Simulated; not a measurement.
# Property card for two-dimensional TaGe₂P₄

TaGe$_{2}$P$_{4}$:
```
CELL_PARAMETERS angstrom
      3.62131     0.00000     0.00000
     -1.81066     3.13615     0.00000
      0.00000     0.00000    46.00000
ATOMIC_POSITIONS crystal
  P  0.33333 0.66667 0.39510
  Ge 0.66667 0.33333 0.41816
  P  0.66667 0.33333 0.46895
  Ta 0.00000 0.00000 0.50000
  P  0.66667 0.33333 0.53105
  Ge 0.66667 0.33333 0.58184
  P  0.33333 0.66667 0.60490
```
The layer is periodic in x and y and isolated along z.

Method: PBE in a plane-wave PAW code. Lattice and atoms are relaxed at this level; other levels are named.

**Structure**

```json
{
 "In-plane lattice": "a = 3.621 Å",
 "distance_between_the_outermost_nuclei": "9.65 Å"
}
```

**Electronic structure**

```json
{
 "electronic_character": "metallic",
 "work_function": "5.32 eV",
 "Gap with spin–orbit coupling": "none"
}
```

Space group P-6m2 (MA2Z4 (prismatic core, outer Z over the empty site)-type). The layer was typed in or built on a layer type; whether it exists free-standing was not checked. Symmetry was held in the PBE relaxation; whether a distortion lowers the energy is not shown. The workflow began spin-polarised and lost its moments. The cell computed holds one Ta atom, so no antiferromagnetic order was within reach. Spin–orbit coupling is left out wherever it is not named.

Potentials: the later of the program's two PAW sets.
